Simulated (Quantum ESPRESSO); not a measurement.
## Li₅AlO₄: field gradients at the nuclei

```xyz
20
Lattice="6.2466 0.0000 0.0000 0.0000 6.3612 0.0000 0.0000 0.0000 4.5736" Properties=species:S:1:pos:R:3 pbc="T T T"
Li     1.4931     1.2565     3.4109
Li     4.7535     5.1047     3.4109
Li     4.6164     1.9241     1.1627
Li     1.6302     4.4371     1.1627
Li     1.6302     1.9241     1.1627
Li     4.6164     4.4371     1.1627
Li     4.7535     1.2565     3.4109
Li     1.4931     5.1047     3.4109
Li     0.0000     3.1806     3.6354
Li     3.1233     0.0000     0.9382
Al     0.0000     0.0000     1.0280
Al     3.1233     3.1806     3.5456
O      0.0000     1.4834     0.0672
O      0.0000     4.8778     0.0672
O      3.1233     1.6972     4.5064
O      3.1233     4.6640     4.5064
O      4.6052     3.1806     2.6027
O      1.6414     3.1806     2.6027
O      1.4819     0.0000     1.9709
O      4.7647     0.0000     1.9709
```
Geometry: a computed entry of the Materials Project; it was not checked against measured cells. It is Li5AlO4 in Pmmn; whether this form has been observed was not checked. Stability against distortions was not tested. Forces on the atoms reach 0.27 eV/Å at this level.

Principal values are ordered |Vxx| ≤ |Vyy| ≤ |Vzz|, η = (Vxx − Vyy)/Vzz, and C_Q = eQVzz/h is given by its size. Cores are frozen. Against all-electron runs on small test molecules, this scheme's |Vzz| missed by +6 % on Li, −7 % on Al, −2 to +6 % on O. The structure is static (0 K, no zero-point motion).

Quadrupole moments taken as inputs (sizes, barn, from the tables of PySCF and pymatgen): ⁷Li 0.0401, ²⁷Al 0.1466, ¹⁷O 0.0256.

What do the calculations give at each independent site (field gradients by a PBE PAW density (pw.x of a modified build of Quantum ESPRESSO, JTH datasets) with the all-electron reconstruction of Petrilli and co-workers, 22.5 Ha, k-mesh 4×4×5 through Γ)?


| site | site symmetry | Vzz (a.u.) | η_Q | ∣C_Q∣ (MHz) |
|---|---|---|---|---|
| Li1 (atoms 1, 2, 3, 4, 5, 6, …) | 1 | 0.025 | 0.69 | 0.24 (⁷Li) |
| Li2 (atoms 9, 10) | mm2 | under 0.02 | – | under 0.19 (⁷Li) |
| Al (atoms 11, 12) | mm2 | 0.105 | 0.60 | 3.62 (²⁷Al) |
| O1 (atoms 13, 14, 15, 16) | m | 0.147 | 0.04 | 0.88 (¹⁷O) |
| O2 (atoms 17, 18, 19, 20) | m | -0.102 | 0.61 | 0.61 (¹⁷O) |
